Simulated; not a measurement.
# How far is this In₂SbSe₃ from the hull?

These are results of an electronic-structure code, DFT PBE, scalar-relativistic, plane waves, PAW, not measurements. All cells share a 420 eV cutoff and Γ-centred k meshes spaced at most about 0.3 Å⁻¹ (about 0.25 or finer for metals, 2π included). No spin polarisation.

Energies over the elements count from the elements' standard structures at the same level, with no fitted energy shifts.

All energies are static (0 K, no zero-point motion). Spin–orbit coupling, which can matter for Sb, is left out. In In2SbSe3 P6/mmm an odd number of electrons in the primitive cell allows no gap without spin; a larger cell or a magnetic state could open one. The reference form of Se is held partly by dispersion forces, which this level lacks.

The competitors are the elements and 12 reference phases of this chemical system (from databases or known types, among them In2Sb, In2Se3, In3Sb, In3Se, In5Sb3, In6Se7, InSb, InSb3), relaxed at the same level; some compounds that the Crystallography Open Database lists (In9Se14) aren't among them, so the margin is a lower bound.

The candidate was reached from: LaGe2Ir3 type (P6/mmm).

```
CELL_PARAMETERS angstrom
7.36373 0.00000 0.00000
-3.68186 6.37717 0.00000
0.00000 0.00000 3.63926
ATOMIC_POSITIONS crystal
In 0.33333 0.66667 0.00000
In 0.66667 0.33333 0.00000
Sb 0.00000 0.00000 0.00000
Se 0.50000 0.00000 0.50000
Se 0.00000 0.50000 0.50000
Se 0.50000 0.50000 0.50000
```

Q: Into what would it decompose?

A: Its formation energy is 0.119 eV/atom. The lowest competing mixture at this composition is this:

| phase | space group | source | share of atoms | ΔE_f (eV/atom) |
| --- | --- | --- | --- | --- |
| Sb | - | element | 0.1667 | -0.0015 |
| In2Se3 | P6_1 (No. 169) | Materials Project | 0.8333 | -0.531 |

The lowest database cell of Sb (-0.0015) lies slightly below the reference, hence the non-zero entry.

The mixture lies at -0.443 eV/atom, and the candidate lies at least 0.56 eV/atom above it. The candidate matches no cell in the subsets of the Crystallography Open Database and the Materials Project at hand. A phase this far over the hull is unlikely to be made.
